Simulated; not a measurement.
Input file for the program:

Input:
```yaml
crystal:
  lattice:
    - [-4.7065808887, 4.7065808887, 4.7065808887]
    - [4.7065808887, -4.7065808887, 4.7065808887]
    - [4.7065808887, 4.7065808887, -4.7065808887]
  atoms:
    - { symbol: Cd, position: [0.5, 0.5, 0.0] }
    - { symbol: Cd, position: [0.5, 0.0, 0.5] }
    - { symbol: Cd, position: [0.0, 0.5, 0.5] }
    - { symbol: Cd, position: [0.5002204796, 0.2501102398, 0.2501102398] }
    - { symbol: Cd, position: [0.0, 0.7498897602, 0.2501102398] }
    - { symbol: Cd, position: [0.0, 0.2501102398, 0.7498897602] }
    - { symbol: Cd, position: [0.4997795204, 0.7498897602, 0.7498897602] }
    - { symbol: Cd, position: [0.2501102398, 0.5002204796, 0.2501102398] }
    - { symbol: Cd, position: [0.7498897602, 0.0, 0.2501102398] }
    - { symbol: Cd, position: [0.7498897602, 0.4997795204, 0.7498897602] }
    - { symbol: Cd, position: [0.2501102398, 0.0, 0.7498897602] }
    - { symbol: Cd, position: [0.2501102398, 0.2501102398, 0.5002204796] }
    - { symbol: Cd, position: [0.7498897602, 0.7498897602, 0.4997795204] }
    - { symbol: Cd, position: [0.7498897602, 0.2501102398, 0.0] }
    - { symbol: Cd, position: [0.2501102398, 0.7498897602, 0.0] }
    - { symbol: O, position: [0.0, 0.2311032362, 0.2311032362] }
    - { symbol: O, position: [0.5, 0.75, 0.25] }
    - { symbol: O, position: [0.5, 0.25, 0.75] }
    - { symbol: O, position: [0.0, 0.7688967638, 0.7688967638] }
    - { symbol: O, position: [0.5, 0.5, 0.5] }
    - { symbol: O, position: [0.0, 0.0, 0.5] }
    - { symbol: O, position: [0.0, 0.5, 0.0] }
    - { symbol: O, position: [0.5, 0.0, 0.0] }
    - { symbol: O, position: [0.2311032362, 0.2311032362, 0.0] }
    - { symbol: O, position: [0.7688967638, 0.7688967638, 0.0] }
    - { symbol: O, position: [0.75, 0.25, 0.5] }
    - { symbol: O, position: [0.25, 0.75, 0.5] }
    - { symbol: O, position: [0.2311032362, 0.0, 0.2311032362] }
    - { symbol: O, position: [0.75, 0.5, 0.25] }
    - { symbol: O, position: [0.7688967638, 0.0, 0.7688967638] }
    - { symbol: O, position: [0.25, 0.5, 0.75] }
    - { symbol: Sc, position: [0.0, 0.0, 0.0] }
kpoints:
  mp_grid: { grid: [6, 6, 6] }
hamiltonian:
  xc: r2scan
  pseudopotentials: { kind: paw }
scf:
  occupations: { method: gaussian, width: 0.05 }
relax:
  f_tol: 0.01
  max_steps: 60
  cell: { stress_tol: 0.015 }
output: { eigenvalues: true }
```

Output (shortened):

```
Pseudopotential: Cd, paw, valence charge 20
Pseudopotential: O, paw, valence charge 6
Pseudopotential: Sc, paw, valence charge 11
Functional definition: r2SCAN
Crystal: 32 atoms, lattice volume = 417.039 Å³
Basis set: ecut = 500 eV, 10641 PW (Γ), exchange–correlation on 240×240×240 points (64 copies of the dense FFT grid, shifted against one another)
Bands: 245, of which v1, the nominal top of the filled ones, is band 204 counted from 1 (203 counted from 0)
Symmetry: 48 space group operations
Space group: Im-3m (ITA 229), of the structure as read, at distance tolerance 7.5e-5 Å
k-points: 16 of 216
SCF 1 converged in 9 iterations: F = -135264.670643 eV  dr2 = 2.05e-8
relax step   1: F+E_penalty+E_count = -135264.67064309 eV  Δ(F+E_penalty+E_count) = +0.000e0 eV  max|allowed force component| = 6.262e-4 eV/Å  Δτ_max = 0.0000 Å  P = -0.002 GPa  Ω = 417.039 Å³  (9 SCF iters, dr2 threshold 1.00e-7 eV, accepted)
Crystal: 32 atoms, lattice volume = 417.039 Å³
SCF 2 converged in 5 iterations: F = -135264.670643 eV  dr2 = 2.37e-11
relax step   2: F+E_penalty+E_count = -135264.67064308 eV  Δ(F+E_penalty+E_count) = +1.260e-8 eV  max|allowed force component| = 6.229e-4 eV/Å  Δτ_max = 0.0000 Å  P = -0.002 GPa  Ω = 417.039 Å³  stress off target by 1.73e-3 GPa  SCF on the basis re-selected …
SCF converged after 5 iterations
Stability not checked: this state was not tested for a lower state beside it, because too few of the mixer's solves of this state at the end of the SCF gave a …
Free energy (F): -135264.670643 eV
Harris-Foulkes:  -135264.670643 eV  (|F-HF|=5.82e-11)
Internal energy: -135264.664451 eV  (E = F + TS)
E sigma→0 (E₀):  -135264.667547 eV
Entropy (-TS):   -0.006192 eV (-0.193 meV/atom)
Fermi energy:    14.288973 eV
--- Per-component energies (eV) ---
  E_band       = -5930.974277
  E_kinetic    = 10665.122492
  E_local      = -47172.285489  (includes V_loc(G=0)·N_el)
  E_nonlocal   = 1388.137788
  E_hartree    = 21752.807386
  E_xc         = -3802.517948
  E_vxc        = -5517.247462  (∫ρ·V_xc dr)
  E_paw        = -65140.119227  (= ΣΔE_a)
  E_vpaw       = -9172.727351  (= ΣTr[D̂ρ^β])
  E_aug_tail   = 0.016347  (compensation charges beyond the density's cutoff)
  E_vtau       = 372.394232  (kinetic-family band-sum trace: ∫τ·v_τ [+ j·A + Jᵃ·Aᵃ] dr)
  E_ewald      = -52946.604694
  E_core_change = -9.221107  (= ΣΔE_core)
  E_smearing   = -0.006192  (= −TS)
  E_closure    = 0.000000  (closes the sum)
  Σ components = -135264.670643   (vs F -135264.670643, Δ=0.00e0)
--- Forces (eV/Å), atoms counted from 1 ---
  atom   1  Cd     0.00000000     0.00000000     0.00000000
  atom   2  Cd     0.00000000     0.00000000     0.00000000
  atom   3  Cd     0.00000000     0.00000000     0.00000000
  atom   4  Cd     0.00000000    -0.00022383    -0.00022383
  atom   5  Cd     0.00000000    -0.00022383     0.00022383
  atom   6  Cd     0.00000000     0.00022383    -0.00022383
  atom   7  Cd     0.00000000     0.00022383     0.00022383
  atom   8  Cd    -0.00022383     0.00000000    -0.00022383
  atom   9  Cd    -0.00022383     0.00000000     0.00022383
  atom  10  Cd     0.00022383     0.00000000     0.00022383
  atom  11  Cd     0.00022383     0.00000000    -0.00022383
  atom  12  Cd    -0.00022383    -0.00022383     0.00000000
  atom  13  Cd     0.00022383     0.00022383     0.00000000
  atom  14  Cd    -0.00022383     0.00022383     0.00000000
  atom  15  Cd     0.00022383    -0.00022383     0.00000000
  atom  16  O      0.00062292     0.00000000     0.00000000
  atom  17  O      0.00000000     0.00000000     0.00000000
  atom  18  O      0.00000000     0.00000000     0.00000000
  atom  19  O     -0.00062292     0.00000000     0.00000000
  atom  20  O      0.00000000     0.00000000     0.00000000
  atom  21  O      0.00000000     0.00000000     0.00000000
  atom  22  O      0.00000000     0.00000000     0.00000000
  atom  23  O      0.00000000     0.00000000     0.00000000
  atom  24  O      0.00000000     0.00000000     0.00062292
  atom  25  O      0.00000000     0.00000000    -0.00062292
  atom  26  O      0.00000000     0.00000000     0.00000000
  atom  27  O      0.00000000     0.00000000     0.00000000
  atom  28  O      0.00000000     0.00062292     0.00000000
  atom  29  O      0.00000000     0.00000000     0.00000000
  atom  30  O      0.00000000    -0.00062292     0.00000000
  atom  31  O      0.00000000     0.00000000     0.00000000
  atom  32  Sc     0.00000000     0.00000000     0.00000000
  max |Σ_I F_I| component: 2.46e-18 eV/Å
--- Stress (GPa, compression-positive) ---
       -0.001732       0.000000       0.000000
        0.000000      -0.001732       0.000000
        0.000000       0.000000      -0.001732
  P = ⅓ Tr σ = -0.0017 GPa (-0.017 kbar)
--- Band table (eV; the first three rows and the last of 16) ---
  k-point 0: bands = ["-91.3669", "-91.3669", "-91.3668", "-90.9859", "-90.9852", "-90.9852", "-90.9852", "-90.9852", "-90.9852", "-90.9852", "-90.9852", "-90.9852", "-90.9852", "-90.9849", "-90.9849", "-51.5925", "-51.5925", "-51.5925", "-51.5335", …
  k-point 1: bands = ["-91.3669", "-91.3669", "-91.3669", "-90.9858", "-90.9854", "-90.9853", "-90.9853", "-90.9852", "-90.9852", "-90.9852", "-90.9852", "-90.9852", "-90.9851", "-90.9849", "-90.9849", "-51.5925", "-51.5925", "-51.5924", "-51.5335", …
  k-point 2: bands = ["-91.3669", "-91.3669", "-91.3669", "-90.9858", "-90.9855", "-90.9854", "-90.9854", "-90.9852", "-90.9852", "-90.9852", "-90.9851", "-90.9851", "-90.9851", "-90.9850", "-90.9849", "-51.5925", "-51.5925", "-51.5924", "-51.5335", …
  k-point 15: bands = ["-91.3669", "-91.3669", "-91.3668", "-90.9855", "-90.9855", "-90.9855", "-90.9852", "-90.9852", "-90.9852", "-90.9852", "-90.9852", "-90.9852", "-90.9849", "-90.9849", "-90.9849", "-51.5925", "-51.5925", "-51.5925", "-51.5335", …
--- Relaxed structure (1 steps of the walk, 1 accepted, 1 SCFs on fresh bases) ---
  F+E_penalty+E_count = -135264.67064308 eV   max|allowed force component| = 6.229e-4 eV/Å   (the final SCF, on the basis selected at the relaxed cell)
  cell:  # Å, volume = 417.0389 Å³
    - [-4.7065808887, 4.7065808887, 4.7065808887]
    - [4.7065808887, -4.7065808887, 4.7065808887]
    - [4.7065808887, 4.7065808887, -4.7065808887]
  atoms:
    - { symbol: Cd, position: [0.5, 0.5, 0.0] }
    - { symbol: Cd, position: [0.5, 0.0, 0.5] }
    - { symbol: Cd, position: [0.0, 0.5, 0.5] }
    - { symbol: Cd, position: [0.5002204796, 0.2501102398000001, 0.2501102398] }
    - { symbol: Cd, position: [0.0, 0.7498897602, 0.2501102398] }
    - { symbol: Cd, position: [0.0, 0.2501102398, 0.7498897602] }
    - { symbol: Cd, position: [0.4997795204, 0.7498897602, 0.7498897602] }
    - { symbol: Cd, position: [0.2501102398000001, 0.5002204796, 0.2501102398] }
    - { symbol: Cd, position: [0.7498897602, 0.0, 0.2501102398] }
    - { symbol: Cd, position: [0.7498897602, 0.4997795204, 0.7498897602] }
    - { symbol: Cd, position: [0.2501102398, 0.0, 0.7498897602] }
    - { symbol: Cd, position: [0.2501102398, 0.2501102398, 0.5002204796] }
    - { symbol: Cd, position: [0.7498897602, 0.7498897602, 0.4997795204] }
    - { symbol: Cd, position: [0.7498897602, 0.2501102398, 0.0] }
    - { symbol: Cd, position: [0.2501102398, 0.7498897602, 0.0] }
    - { symbol: O, position: [0.0, 0.23110323620000003, 0.23110323620000003] }
    - { symbol: O, position: [0.5, 0.75, 0.25] }
    - { symbol: O, position: [0.5, 0.25, 0.75] }
    - { symbol: O, position: [0.0, 0.7688967638000002, 0.7688967638000002] }
    - { symbol: O, position: [0.5, 0.5, 0.5] }
    - { symbol: O, position: [0.0, 0.0, 0.5] }
    - { symbol: O, position: [0.0, 0.5, 0.0] }
    - { symbol: O, position: [0.5, 0.0, 0.0] }
    - { symbol: O, position: [0.23110323620000003, 0.23110323620000003, 0.0] }
    - { symbol: O, position: [0.7688967638000002, 0.7688967638000002, 0.0] }
    - { symbol: O, position: [0.75, 0.25, 0.5] }
    - { symbol: O, position: [0.25, 0.75, 0.5] }
    - { symbol: O, position: [0.23110323620000003, 0.0, 0.23110323620000003] }
    - { symbol: O, position: [0.75, 0.5, 0.25] }
    - { symbol: O, position: [0.7688967638000002, 0.0, 0.7688967638000002] }
    - { symbol: O, position: [0.25, 0.5, 0.75] }
    - { symbol: Sc, position: [0.0, 0.0, 0.0] }
  device         0  10.01 GiB
```

The start of the workflow was typed in or built on a structure type; neither database checked (COD, Materials Project) lists it. Its standing as an ambient phase is unchecked. The cell was relaxed with r²SCAN under the symmetry of its start; its stability against distortions is not shown here. The run is not spin-polarised. Spin–orbit coupling is left out wherever it is not named.

Potentials: the later of the program's two PAW sets.

The program is a plane-wave DFT code.
